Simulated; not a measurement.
**Question.** Te₂Pd in space group P-3m1 (No. 164; Pd on 1a, Te on 2d) is relaxed with LDA in a plane-wave PAW code. What lattice parameters of the conventional cell result?

**Answer.** a = 4.011 Å, c = 5.033 Å.

**Question.** Give the free coordinates with the occupied sites.

**Answer.** In one choice of origin and axes:

```json
[
 {"atom": "Pd", "site": "1a", "symmetry": "-3m.", "x": "0.0000", "y": "0.0000", "z": "0.0000"},
 {"atom": "Te", "site": "2d", "symmetry": "3m.", "x": "0.3333", "y": "0.6667", "z": "0.2673"}
]
```

**Question.** Is it a metal or does it have a gap at this level?

**Answer.** No gap at this level.

The workflow started from an entry of the Crystallography Open Database (COD). Its standing as an ambient phase is unchecked. Symmetry was held in the LDA relaxation; whether a distortion lowers the energy is not shown. The run is not spin-polarised. A crystal of weakly bound layers computed without a dispersion correction: the cell and the soft elastic constants depend strongly on that. Scalar-relativistic: spin–orbit coupling is off unless named, which matters more the heavier the elements.

Potentials: the later of the program's two PAW sets.
